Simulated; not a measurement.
Ti3Ag: stiffness from a series of strains

```xyz
4
Lattice="4.1870 0.0000 0.0000 0.0000 4.1870 0.0000 0.0000 0.0000 3.9500" Properties=species:S:1:pos:R:3 pbc="T T T"
Ti    0.0000    2.0935    1.9750
Ti    2.0935    0.0000    1.9750
Ti    2.0935    2.0935    0.0000
Ag    0.0000    0.0000    0.0000
```

Atoms are numbered in the order listed.

The cell comes from COD entry 1509562, which wasn't checked; take it as a given geometry.

Spin polarisation is left out, and whether a magnetic state lies lower isn't shown here.

The calculation used DFT, LDA, all-electron LAPW, scalar-relativistic.

The runs use a Γ-centred 9×9×9 k mesh, Fermi–Dirac smearing of 0.08 eV, basis error target 0.5 meV/atom, no spin polarisation.

The strain is applied along the Cartesian axes of the cell as listed (the other components stay zero). Fractional coordinates are held (clamped ions).

σ is the change of stress from the unstrained cell, whose pressure is -9.89 GPa (positive in compression); in σ tension is positive, so slopes are stress–strain coefficients at that pressure. In a metal the k mesh adds noise.

Only quantities that a quadratic follows smoothly over the whole series are listed; rougher ones are left out.

| εzz | σzz (GPa) | σxx (GPa) |
| --- | --- | --- |
| -0.0200 | -2.33 | -1.76 |
| 0.0000 | 0.00 | 0.00 |
| 0.0100 | 1.11 | 0.79 |
| 0.0200 | 2.19 | 1.53 |

Question: Fit the series and read off the stiffness at zero strain.

Answer: Least-squares fits y = p0 + p1 x + p2 x² to the rows give σzz (GPa): p1 = 113, p2 = -170; σxx (GPa): p1 = 82.2, p2 = -280. So C33 = 113 GPa and C13 = 82 GPa, for these axes.

Question: One run, at εzz = -0.0100, is withheld. Predict its row.

Answer: The fits give -1.15, -0.85; the run gave -1.15, -0.85.

Time and hardware: 5 timed runs behind this (inputs of 4 atoms) needed 83 s to 2.5 min of wall time each (median 89 s), on one thread of Arm Neoverse V1. Launch command: `dft run input.yaml --threads 1 --pin off --max-ram 4096MiB --backend cpu --events-out ev --progress --plain --runs-dir out`. The hosts were shared, and the program was a development build.
